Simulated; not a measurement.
LuTiGe:
```yaml
crystal:
  lattice:
    - [3.98651, 0.00000, 0.00000]
    - [0.00000, 3.98651, 0.00000]
    - [0.00000, 0.00000, 7.51027]
  atoms:
    - { symbol: Lu, position: [0.00000, 0.50000, 0.34655] }
    - { symbol: Lu, position: [0.50000, 0.00000, 0.65345] }
    - { symbol: Ti, position: [0.50000, 0.50000, 0.00000] }
    - { symbol: Ti, position: [0.00000, 0.00000, 0.00000] }
    - { symbol: Ge, position: [0.50000, 0.00000, 0.25200] }
    - { symbol: Ge, position: [0.00000, 0.50000, 0.74800] }
```

Relaxed with r²SCAN. The run started spin-polarised and ended ferrimagnetic (Lu moments opposite to Ti), with a net 1.00 μB per cell. Special points in fractions of this cell's reciprocal vectors: Γ (0.000, 0.000, 0.000); X (0.000, 0.500, 0.000); M (0.500, 0.500, 0.000); Z (0.000, 0.000, 0.500); R (0.000, 0.500, 0.500); A (0.500, 0.500, 0.500).

Problem. List the band energies nearest the Fermi level at these points for the unnamed program at the r²SCAN level (PAW).

Solution. In eV from the Fermi level; about four levels below and three above (degenerate sets whole), none deeper than 8.9 eV; points with the same levels are listed once.

| k | below | above |
|---|---|---|
| Γ ↑ | -0.87 -0.79 -0.21 -0.21 | 1.23 1.76 1.76 |
| X ↑ | -0.79 -0.79 -0.30 -0.30 | 0.40 0.40 1.36 1.36 |
| M ↑ | -1.18 -1.18 -1.02 -1.02 | 0.26 0.26 1.68 1.68 |
| Z ↑ | -0.42 -0.42 -0.33 -0.21 -0.15 | 1.98 1.98 2.21 2.21 |
| R ↑ | -0.86 -0.86 -0.17 -0.17 | 0.94 0.94 1.15 1.15 |
| A ↑ | -1.28 -1.28 -1.07 -1.07 | 0.43 0.43 1.73 1.73 |
| Γ ↓ | -1.04 -0.25 -0.10 -0.10 | 0.15 1.18 1.76 1.76 |
| X ↓ | -1.61 -1.61 -0.52 -0.52 | 0.47 0.47 1.05 1.05 |
| M ↓ | -0.85 -0.85 -0.81 -0.81 | 0.76 0.76 1.89 1.89 |
| Z ↓ | -1.14 -0.65 -0.33 -0.33 | 0.15 0.16 0.55 |
| R ↓ | -1.55 -1.55 -0.86 -0.86 | 0.83 0.83 1.38 1.38 |
| A ↓ | -1.10 -1.10 -0.30 -0.30 | 0.59 0.59 1.92 1.92 |

Space group P4/nmm. The workflow started from a Materials Project entry (that database holds measured and hypothetical structures alike); the Crystallography Open Database copy checked does not list it. Whether it is the stable phase at ambient conditions was not checked. The r²SCAN relaxation kept the symmetry of its start; its stability against distortions is not shown here. Spin order of the final state: ferrimagnetic, chosen from 2 collinear starts compared on coarse meshes (ties went to the first, and starts can fall back to one state), not a proven ground state. Other orbital occupations within this spin state were not tried. Point labels follow the cell of the run. Scalar-relativistic: spin–orbit coupling is off unless named, which matters more the heavier the elements.

Potentials: the later of the program's two PAW sets.
